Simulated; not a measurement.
Be$_{2}$C (fluorite or antifluorite type, Fm-3m), DFT-LDA with PAW potentials. The conduction-band minimum lies at X, with 3 equivalent valleys. Second derivatives d²E/dk² of the lowest band at one valley (eV·Å²), along Cartesian directions:

```json
[
 {"direction": "[100]", "d²E/dk²": "10.74"},
 {"direction": "[010]", "d²E/dk²": "32.46"},
 {"direction": "[001]", "d²E/dk²": "32.46"},
 {"direction": "[110]", "d²E/dk²": "21.60"},
 {"direction": "[101]", "d²E/dk²": "21.60"},
 {"direction": "[011]", "d²E/dk²": "32.45"}
]
```

Problem. Find the principal effective masses, the density-of-states mass and the conductivity mass.

Solution. Off-diagonal terms follow from H_xy = H[110] − (H_xx + H_yy)/2, and m*/mₑ = 7.620 eV·Å² over each eigenvalue: 0.23, 0.23, 0.71. One valley's DOS mass (m₁m₂m₃)^(1/3) = 0.34, conductivity mass 3/(Σ 1/mᵢ) = 0.30 mₑ.

Problem. What effective density of states Nc follows at 300 K for parabolic valleys?

Solution. Nc = 2.509e19 × 3 × (0.34)^(3/2) ≈ 1.5e19 cm⁻³.

Problem. With the computed static dielectric constant 14.0 (mean of the diagonal), estimate a hydrogenic donor's binding energy and radius.

Solution. E = 13.606 eV × 0.30/14.0² ≈ 21 meV; a = 0.529 Å × ε/m* ≈ 25 Å. Semilocal masses tend to be too small when the gap is underestimated.

The LDA relaxation kept the symmetry of its start.

Potentials: the earlier of the program's two PAW sets. The files were generated under PBE; for other functionals the program regenerates the frozen cores, and for LDA and PBEsol the local potential too.
